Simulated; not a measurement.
A starting guess for Ge2BN:

```yaml
crystal:
  lattice:
    - [1.62160, 0.93623, 5.29940]
    - [-1.62160, 0.93623, 5.29940]
    - [0.00000, -1.87246, 5.29940]
  atoms:
    - { symbol: B, position: [0.00000, 0.00000, 0.00000] }
    - { symbol: N, position: [0.87500, 0.87500, 0.87500] }
    - { symbol: Ge, position: [0.50000, 0.50000, 0.50000] }
    - { symbol: Ge, position: [0.37497, 0.37497, 0.37497] }
```

Problem. What pressure and largest force component does PBE+D3(BJ) in a plane-wave PAW code find here?

Solution. 23.0 GPa and 8.98 eV/Å.

Problem. Cell and atoms are relaxed under the start's symmetry. What changes?

Solution. The volume grows by 10.7 % and the energy changes by -538 meV/atom; space group R3m. Structure at the end of this first relaxation, on a coarse k-mesh:
```yaml
crystal:
  lattice:
    - [1.67465, 0.96686, 5.50114]
    - [-1.67465, 0.96686, 5.50114]
    - [0.00000, -1.93371, 5.50114]
  atoms:
    - { symbol: B, position: [0.98620, 0.98620, 0.98620] }
    - { symbol: N, position: [0.89114, 0.89114, 0.89114] }
    - { symbol: Ge, position: [0.51076, 0.51076, 0.51076] }
    - { symbol: Ge, position: [0.36186, 0.36186, 0.36186] }
```

The start of the workflow was typed in or built on a structure type; neither database checked (COD, Materials Project) lists it. It is a hypothetical crystal. The PBE+D3(BJ) relaxation kept the symmetry of its start; its stability against distortions is not shown here. Its formation energy is positive at this level, so it is unstable against the elements and at best metastable.

Potentials: the earlier of the program's two PAW sets.
